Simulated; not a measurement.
TiPbO₃ (cubic perovskite)

```
CELL_PARAMETERS angstrom
      7.93308     0.00000     0.00000
      0.00000     3.96654     0.00000
      0.00000     0.00000     3.96654
ATOMIC_POSITIONS crystal
  Pb 0.00000 0.00000 0.00000
  Pb 0.50000 0.00000 0.00000
  Ti 0.25000 0.50000 0.50000
  Ti 0.75000 0.50000 0.50000
  O  0.00000 0.50000 0.50000
  O  0.50000 0.50000 0.50000
  O  0.25000 0.50000 0.00000
  O  0.75000 0.50000 0.00000
  O  0.25000 0.00000 0.50000
  O  0.75000 0.00000 0.50000
```

A phonon eigenvector at X = (0.5, 0.0, 0.0) is frozen into this cell: atom i moves by Q times the vector below, so Q is the largest atomic displacement, in Å. The cell is held. It is one choice among 2 degenerate patterns. (q is in reciprocal vectors of the primitive cell; the cell shown is doubled to hold the pattern.)

```
atom      x      y       z
----  -----  -----  ------
Ti3   0.000  0.000  -1.000
Ti4   0.000  0.000   1.000
O7    0.000  0.000   0.665
O8    0.000  0.000  -0.665
O9    0.000  0.000   0.665
O10   0.000  0.000  -0.665
```

Atoms not listed stay in place.

Level of theory: PBE (plane waves to 420 eV, PAW, scalar-relativistic). k mesh 4×8×8 (Γ-centred), Fermi-Dirac smearing 0.05 eV. E stands for the smeared free energy. Spin-orbit coupling is left out, though Pb is heavy. The PAW data are the program's earlier set. This is a high-temperature form of TiPbO3. TiPbO3 is run without spin polarisation. TiPbO3 was relaxed with its symmetry unable to fall. ΔE is measured from the undisplaced structure.

| Q (Å) | ΔE (meV/cell) |
|---|---|
| -0.110 | 46.9 |
| -0.092 | 16.1 |
| -0.073 | 1.3 |
| -0.055 | -3.3 |
| -0.037 | -2.8 |
| -0.018 | -0.9 |
| 0.000 | 0.0 |
| 0.018 | -0.9 |
| 0.037 | -2.8 |
| 0.055 | -3.3 |
| 0.073 | 1.3 |
| 0.092 | 16.1 |
| 0.110 | 46.9 |

Problem. Is this a single well or a double well?

Solution. A double well: the undisplaced structure is a maximum between two minima.

Problem. By a smooth curve through the points, how far does the most displaced atom move to reach the deepest minimum?

Solution. 0.050 Å from zero.

Problem. By a smooth curve, how deep is the well, measured from the undisplaced structure?

Solution. 3.5 meV/cell, cell held fixed.

(A displaced cell: forces are minus the slopes of the energy, force constants its curvatures, and phonons follow from these.)
